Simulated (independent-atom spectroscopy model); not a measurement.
## Angle-resolved photoemission from 20 nm MgO on Si

Model calculation of the angle-resolved photoelectron peak ratio of a uniform film on a substrate, with effective attenuation lengths from TPP-2M inelastic mean free paths (nominal band gaps) corrected for elastic scattering by the single-scattering albedo, Dirac-Hartree-Slater cross sections, magic-angle geometry in the dipole approximation. Angles are from the surface normal. Film MgO (3.36 g/cm³) on Si (2.33 g/cm³), photon energy 9251.7 eV, peaks Mg 1s (film) and Si 1s (substrate).

Attenuation lengths: 13.1 nm for the film peak in the film, 12.3 nm for the substrate peak in the film and 12.1 nm in the substrate.

The ratio is R = R∞·[1 − exp(−d/(L_f cos θ))]/exp(−d/(L_s cos θ)), with L_f and L_s the first two lengths and R∞ = 0.5857 the ratio of the bulk signals, which holds the third.

```
emission angle (°)  film/substrate ratio
                 0                  2.33
                10                  2.41
                20                  2.66
                30                  3.18
                40                  4.23
                45                  5.17
                50                  6.68
                55                  9.29
```
